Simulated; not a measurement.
Fluorite MgBr2, relaxed with r2SCAN, was run under altered settings. All numbers are computed, without spin polarisation but where a row says otherwise.

```xyz
3
Lattice="0.0000 3.4013 3.4013 3.4013 0.0000 3.4013 3.4013 3.4013 0.0000" Properties=species:S:1:pos:R:3 pbc="T T T"
Mg    0.0000    0.0000    0.0000
Br    1.7007    1.7007    1.7007
Br    5.1020    5.1020    5.1020
```

The base run's other keys:
```yaml
kpoints:
  mp_grid: { grid: [4, 4, 4] }
hamiltonian:
  xc: pbesol
scf:
  occupations: { method: fixed }
  n_extra_bands: 4
```

It takes 6 iterations with 1471 plane waves at 420 eV and 8 k points, and leaves a mean stress of -1.05 GPa. The gap over this mesh is 1.687 eV.

Outcomes, with energy and stress as changes against the base:
```csv
setting,outcome,ΔF (meV/atom),Δ mean stress (GPa),gap on the mesh (eV),iterations
basis.ecutwfc: 900,converged,-0.8,0.00,1.686,6
scf.mixing.ndim: 2,converged,0.0,0.00,1.687,6
scf.occupations: methfessel_paxton 1.5,converged,+56,-0.55,1.682,5
hamiltonian.dispersion: d2,refused,–,–,–,–
scf.occupations: fermi_dirac 0.05,converged,0.0,0.00,1.687,6
"kpoints.mp_grid.grid: [0, 4, 4]",refused,–,–,–,–
"kpoints.mp_grid.grid: [2, 2, 2]",converged,+35,+0.20,1.655,6
basis.ecutwfc: 80,"converged, warned",+123553,-4.67,none,10
basis.ecutwfc: 500,converged,-0.6,0.00,1.687,6
scf.occupations: gaussian 0.001,converged,0.0,0.00,1.687,6
hamiltonian.xc: lda,converged,–,-1.51,1.508,6
hamiltonian.xc: r2scan (cutoff then 500 eV),converged,–,+1.05,2.593,6
```
A dash marks a value that wasn't obtained or can't be compared. Stress is positive in compression.

- scf.occupations: methfessel_paxton 1.5. The free energy moves by +56 meV an atom, the mean stress by -0.55 GPa and the gap on the mesh by -0.005 eV (to 1.682). The term −TS is +131 meV an atom, of a sign that arises since this scheme's broadening is partly negative. 
- hamiltonian.dispersion: d2. The input is refused before any iteration. Error: YAML parse error: line 14 column 15: hamiltonian.dispersion: `d2` is not `none`, `rvv10`, `d3bj`, `d3bjatm`, `d4` or a map `{method: …, s8: …, a1: …, a2_bohr: …}` (numbers without units, a2 in bohr) or `{method: …, functional: …}`
- kpoints.mp_grid.grid: [0, 4, 4]. It is rejected at once. Error: invalid value for `kpoints.mp_grid.grid`: each dimension must be in 1..=255
- basis.ecutwfc: 80. 137 plane waves in place of 1471. The free energy moves by +123553 meV an atom, the mean stress by -4.67 GPa and the gap on the mesh by -3.745 eV (no gap is left). The basis is too small: these are errors of the cutoff. Warned: band overlap at count, cutoff below recommended, metallic iterate, unresolved pair at count.
- hamiltonian.xc: lda. The mean stress moves by -1.51 GPa and the gap on the mesh by -0.179 eV (to 1.508). It's another functional on the same cell, so totals aren't comparable.
- hamiltonian.xc: r2scan. The cutoff follows the functional, from 420 to 500 eV. The mean stress moves by +1.05 GPa and the gap on the mesh by +0.907 eV (to 2.593). It's another functional on the same cell, so totals aren't comparable.

Within 1 meV an atom, 0.1 GPa and 0.005 eV of the base stay: basis.ecutwfc: 900; scf.mixing.ndim: 2; scf.occupations: fermi_dirac 0.05; basis.ecutwfc: 500; scf.occupations: gaussian 0.001.

Spin-orbit coupling is left out.

Run times: 11 of the runs behind this (inputs of 3 atoms) took 0.51 to 1.7 s of wall time each (median 0.81 s), on 4 threads (processor not recorded). Of these: PBEsol single point, 0.79 s. Launch command: `dft run input.yaml --threads 4 --pin off --max-ram 3686MiB --backend cpu --events-out ev --progress --plain --runs-dir out`. The program was a development build.
